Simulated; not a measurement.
A decomposition energy, worked out: ZnGaAs

Computed with DFT PBE, scalar-relativistic, plane waves, PAW. Settings: cutoff 420 eV, Γ-centred meshes spaced at most about 0.3 Å⁻¹, and about 0.25 Å⁻¹ or finer for metals (2π included), Gaussian smearing. No spin polarisation.

The zero of energy is the elements' standard structures at the same level; no fitted shifts are applied.

Temperature and zero-point effects are left out. The reference form of As is held partly by dispersion forces, which this level lacks.

A trial structure of ZnGaAs (reached from: SmSiRu type (P4/nmm); relaxed: space group P4/nmm (No. 129), a = 4.814 Å, c = 5.457 Å) has a formation energy of 0.113 eV/atom. At its composition the lowest mixture among the elements and 7 reference phases computed alike (others may be missing) consists of these:

| phase | source | ΔE_f (eV/atom) |
| --- | --- | --- |
| Zn (solid) | element | -0.004 |
| GaAs (F-43m) | COD | -0.352 |

The lowest database cell of Zn (-0.004) lies slightly below the reference, hence the non-zero entry.

Question: Write the balanced decomposition and find its energy per atom, per formula unit and per mole of formula units.

Answer: Balancing Zn, Ga and As gives ZnGaAs → Zn + GaAs. The left side holds 3 atoms, and the products take 1/3 (Zn) and 2/3 (GaAs) of them. The mixture therefore lies at 1/3 × (-0.004) + 2/3 × (-0.352) = -0.236 eV/atom. The reaction energy is -0.236 − (0.113) = -0.349 eV/atom. Times 3 atoms that is -1.047 eV per ZnGaAs, and times 96.485 it is -101 kJ per mole of ZnGaAs. Decomposition is downhill, so the trial structure is unstable against this mixture.
